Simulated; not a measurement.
What strain does to YTlO2 (R-3m)

YTlO2 (R-3m) from a database of computed structures, relaxed with r2SCAN. The symmetry is R-3m (No. 166, trigonal); conventional cell a = 3.479 Å, c = 19.330 Å, 16.88 Å³ an atom. Around Y lie 6 O at 2.30 Å; around Tl lie 6 O at 2.91 Å; around O lie 3 Y at 2.30 Å and 3 Tl at 2.91 Å.

The axes x, y and z are those of this cell:
```
Y Tl O
1.0
     1.73925    1.00416    6.44318
    -1.73925    1.00416    6.44318
     0.00000   -2.00832    6.44318
Y Tl O
1 1 2
Direct
  0.50000 0.50000 0.50000
  0.00000 0.00000 0.00000
  0.77570 0.77570 0.77570
  0.22430 0.22430 0.22430
```

Unstrained: r2SCAN gives an indirect gap of 1.786 eV, from T to F; the least direct gap is 1.944 eV at L. With HSE06 the valence top lies at L and the conduction bottom at F, 2.274 eV higher; the smallest vertical gap, at L, is 2.415 eV. Meshes: r2SCAN 8×8×8, HSE06 6×6×6. Strains are changes of length per length, and xy shears are angles. After each strain the atoms were relaxed again with r2SCAN in this cell and within any symmetry left, so distortions that break it or need a larger cell weren't tested; points keep the names that they have in the unstrained zone. The values are computed, spin-unpolarised, and not measurements.

Changes of the least gap in eV (an overlap counts as a negative gap):
```tsv
strain	volume change (%)	space group	r2SCAN	HSE06	energy rise, r2SCAN (meV/atom)
xy shear, engineering strain (angle) -5.01 %	-0.1	P-1	-0.055	-0.110	8.9
biaxial -3.73 % in x and y, z held	-7.3	R-3m	-0.050	-0.168	41.1
uniaxial +2.02 % along z	+2.0	R-3m	-0.101	-0.087	3.1
uniaxial +1.93 % along x	+1.9	C2/m	-0.034	-0.013	3.7
```

Xy shear, engineering strain (angle) -5.01 %. HSE06: the gap goes from 2.274 to 2.164 eV (-0.110 eV). Stress change with r2SCAN, compression positive: xx 0.00, yy +0.28, zz +0.06, xy +3.35, xz +0.11, yz +0.03 GPa.

Biaxial -3.73 % in x and y, z held. HSE06: the gap goes from 2.274 to 2.106 eV (-0.168 eV). Stress change with r2SCAN, compression positive: xx +11.24, yy +11.24, zz +4.67 GPa.

Uniaxial +2.02 % along z, other directions held. HSE06: the gap goes from 2.274 to 2.187 eV (-0.087 eV); the edges move from L → F to T → F. Stress change with r2SCAN, compression positive: xx -0.88, yy -0.88, zz -2.82 GPa.

Uniaxial +1.93 % along x, other directions held. HSE06: the gap goes from 2.274 to 2.261 eV (-0.013 eV); the edges move from L → F to T → F [(1/2, 0, 1/2)]. Stress change with r2SCAN, compression positive: xx -3.59, yy -1.15, zz -0.89 GPa.

Spin-orbit coupling is left out; in compounds of Pb, Bi, Tl or Hg it can lower a gap by up to about 1 eV, split its edges or invert the bands.

Wall-clock times with 4 atoms in the input: r2SCAN single point (5 runs), 4.7 to 18 s each; HSE06 single point (5 runs), 1.8 to 2.9 min each. They ran on 4 threads of Arm Neoverse V1. Launch command: `dft run input.yaml --threads 4 --pin off --max-ram 4608MiB --backend cpu --events-out ev --progress --plain --runs-dir out`. This isn't a like-for-like benchmark. The hosts were shared, so the times are rough. The program was a development build.
